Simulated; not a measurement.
SrTe:
```
CELL_PARAMETERS angstrom
      0.00000     3.30349     3.30349
      3.30349     0.00000     3.30349
      3.30349     3.30349     0.00000
ATOMIC_POSITIONS crystal
  Sr 0.00000 0.00000 0.00000
  Te 0.50000 0.50000 0.50000
```

Relaxed with PBEsol. Special points in fractions of this cell's reciprocal vectors: Γ (0.000, 0.000, 0.000); X (0.500, 0.000, 0.500); U (0.625, 0.250, 0.625); K (0.375, 0.375, 0.750); L (0.500, 0.500, 0.500); W (0.500, 0.250, 0.750).

Q: List the band energies nearest the valence-band maximum at these points for the unnamed program at the PBEsol level (PAW).

A: In eV from the valence-band maximum; about four levels below and three above (degenerate sets whole), none deeper than 8.9 eV; points with the same levels are listed once.

| k | below | above |
|---|---|---|
| Γ | 0.00 0.00 0.00 | 2.82 3.21 3.21 3.21 |
| X | -2.04 -0.76 -0.76 | 1.57 3.90 4.87 |
| U | -1.85 -1.82 -0.99 | 2.71 4.97 5.55 |
| L | -2.96 -1.16 -1.16 | 3.79 5.18 5.37 5.37 |
| W | -1.63 -1.63 -1.58 | 3.88 3.88 4.49 |

Space group Fm-3m (rock salt). The PBEsol relaxation kept the symmetry of its start. Spin–orbit coupling is left out wherever it is not named.

Potentials: the later of the program's two PAW sets.
